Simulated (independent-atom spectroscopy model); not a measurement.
Simulated ion backscattering from a thin film (Rutherford cross sections with L'Ecuyer screening, mean atomic weights, no energy loss or resonances); ideal resolution, and atoms about as light as the ion give no peak. Conditions: 1 MeV ⁴He ions, scattering angle 120°.

Q: Which composition gives this spectrum?

| energy (keV) | relative intensity |
| --- | --- |
| 686 | 19.2 |
| 882 | 100.0 |
| 895 | 20.8 |

In this model the signal per atom, relative to the largest, is 0.116 for the peak at 686, 0.800 for the peak at 882, 1.00 for the peak at 895.

A. Ag₂Mo₈S₇
B. Ag₂Mo₇S₇
C. AgMo₆S₈
D. Ag₃Mo₇S₁₀

A: C. Assignments: 686 S, 882 Mo, 895 Ag. Intensity over signal per atom gives S 19.2/0.116 ≈ 170, Mo 100.0/0.800 ≈ 120, Ag 20.8/1.00 ≈ 21, in the ratio 8 : 6 : 1.
